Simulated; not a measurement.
A starting guess for P:

```
CELL_PARAMETERS angstrom
      1.65680    -5.23900     0.00000
      1.65680     5.23900     0.00000
      0.00000     0.00000     4.37630
ATOMIC_POSITIONS crystal
  P  0.39832 0.60168 0.58056
  P  0.60168 0.39832 0.41944
  P  0.89832 0.10168 0.91944
  P  0.10168 0.89832 0.08056
```

Q: What pressure and largest force component does the unnamed program at the r²SCAN+D4 level (PAW) find here?

A: 0.0 GPa and 0.19 eV/Å.

Q: Cell and atoms are relaxed under the start's symmetry. What changes?

A: The volume grows by 3.6 % and the energy changes by -3 meV/atom; space group Cmce. Structure at the end of this first relaxation, on a coarse k-mesh:
```
CELL_PARAMETERS angstrom
      1.64917    -5.34266     0.00000
      1.64917     5.34266     0.00000
      0.00000     0.00000     4.46731
ATOMIC_POSITIONS crystal
  P  0.40113 0.59887 0.58548
  P  0.59887 0.40113 0.41452
  P  0.90113 0.09887 0.91452
  P  0.09887 0.90113 0.08548
```

Symmetry was held in the r²SCAN+D4 relaxation.

Potentials: the later of the program's two PAW sets.
